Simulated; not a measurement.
ZnGeP2 (chalcopyrite)

```
CELL_PARAMETERS angstrom
     -2.74998     2.74998     5.42257
      2.74998    -2.74998     5.42257
      2.74998     2.74998    -5.42257
ATOMIC_POSITIONS crystal
  Zn 0.75000 0.25000 0.50000
  Zn 0.00000 0.00000 0.00000
  Ge 0.25000 0.75000 0.50000
  Ge 0.50000 0.50000 0.00000
  P  0.12831 0.12500 0.50331
  P  0.62169 0.62500 0.49669
  P  0.37500 0.87169 0.99669
  P  0.87500 0.37831 0.00331
```

The slice is a (001) plane (indices of the conventional cell) through the point (0.875, 0.378, 0.003) (fractional), spanned by u = [101] and v = [011] in vectors of this cell: u (5.50 Å) and v (5.50 Å, at 90° to u). It covers one period; positions are fractions (u, v).

The numbers are results of PBE (plane waves to 420 eV, PAW, scalar-relativistic), not measurements. k mesh 9×9×9. Near the nuclei the fields are pseudised (PAW); where an atom keeps semicore shells as valence, they peak there. Relaxed ZnGeP2 has the space group of a phase filed in the COD or a table of measured cells, and wasn't matched to it further. The PAW data are the program's earlier set. ZnGeP2 was relaxed with its symmetry unable to fall.

**Question.** Sketch the density of the highest valence band (whole band, smooth part) on this plane as a map.

**Answer.** 
```
|02699864210000000000000124689962|
|34799753211000000000001123579974|
|45788653211000000000001123568875|
|55666543211000000000001123456665|
|44444332111000000000001112334444|
|23333221111000000000001111223333|
|11122111111000000000001111112211|
|01111111111111100011111111111111|
|00000111111111111111111111110000|
|00000011112222222222222111100000|
|00000011123344444444433211100000|
|00000011223556655566553221100000|
|00000011234678755578764321100000|
|00000011235799743479975321100000|
|00000001246899621269986421000000|
|00000001246898510158986421000000|
|00000001235798510158975321000000|
|00000001234687532357864321000000|
|00000000124566544456654210000000|
|00000000123455554555543210000000|
|00000000012334444444332100000000|
|00000000011223333333221100000000|
|00000000001112222222111000000000|
|11111000000011111111100000001111|
|22221110000000011100000000111222|
|33322211000000000000000001122233|
|44443221000000000000000001223444|
|45555421100000000000000011245555|
|44566532100000000000000012356654|
|23577643110000000000000113467753|
|02588753210000000000000123578852|
|01589864210000000000000124689851|
```
Scale: ten equal steps from 0.000 (start of '0') to 0.063 (end of '9'), in the order '0123456789'. Values: density of the highest valence band (whole band, smooth part) in e/Å³. The map has 32 points along u (one character each, u = 0 at the left) and 32 along v (v = 0 in the bottom row).
